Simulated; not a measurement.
## Ca₇SnN₆: do the settings matter for the field gradients?

Cell: a Materials Project structure (computed, not necessarily an observed phase), atoms as given.

Space group Ibam (No. 72); a = 6.3807, b = 11.8485, c = 12.7763 Å.

| site | Wyckoff | site symmetry | x | y | z |
| --- | --- | --- | --- | --- | --- |
| Ca1 | 8j | ..m | 0.2157 | 0.4524 | 0.5000 |
| Ca5 | 16k | 1 | 0.3771 | 0.2776 | 0.1267 |
| Ca13 | 4b | 222 | 0.0000 | 0.5000 | 0.2500 |
| Sn | 4a | 222 | 0.0000 | 0.0000 | 0.7500 |
| N17 | 16k | 1 | 0.2973 | 0.3855 | 0.3236 |
| N25 | 8j | ..m | 0.1208 | 0.3483 | 0.0000 |

One atom of each set is listed; the run and its k-mesh use a cell of 28 atoms with edges of 9.28, 9.28, 9.28 Å.

Reference run. The numbers come from a DFT calculation (PBE, plane waves and PAW, scalar-relativistic, 420 eV cutoff, Γ-centred 5×5×5 k-points, Fermi–Dirac smearing 0.02 eV).

Task: The input is changed as follows: `hamiltonian.pseudopotentials`: {kind: paw} → {kind: paw, source: dft}. What happens to V_zz (10²¹ V/m²) and η?

Result: 

```tsv
site	V_zz reference	η reference	V_zz changed	η changed
Ca1	4.53	0.73	4.53	0.73
Ca5	-3.56	0.48	-3.56	0.48
Ca13	-4.85	0.77	-4.85	0.77
Sn	10.61	0.27	11.27	0.27
N17	3.79	0.57	3.76	0.57
N25	-1.15	0.10	-1.16	0.10
```

The largest change of V_zz is on Sn, from 10.61 to 11.27. In per cent, |V_zz| changes by 0 on Ca, +6 on Sn, -1 to +1 on N (all sites that start above 0.5). The cutoff that the program takes moves with it, from 420 to 870 eV. The changed run reads another set of PAW files, with 244 valence electrons a neutral cell instead of 228. SCF iterations: 7 and 11. New warnings: slots ram shed.

On the reference run: Without spin–orbit coupling (the program notes it for Sn) the gradients can shift by some per cent, and by up to a factor of two, as the program warns.

Of two timed runs behind this (inputs of 28 atoms), the shorter needed 2.9 min of wall time and the longer 13 min, on 2 threads of Intel Xeon at 2.5 GHz (Skylake/Cascade Lake). Launch command: `dft run input.yaml --threads 2 --pin off --max-ram 5120MiB --backend cpu --events-out ev --progress --plain --runs-dir out`. The hosts were shared with other jobs. The program was a development build.
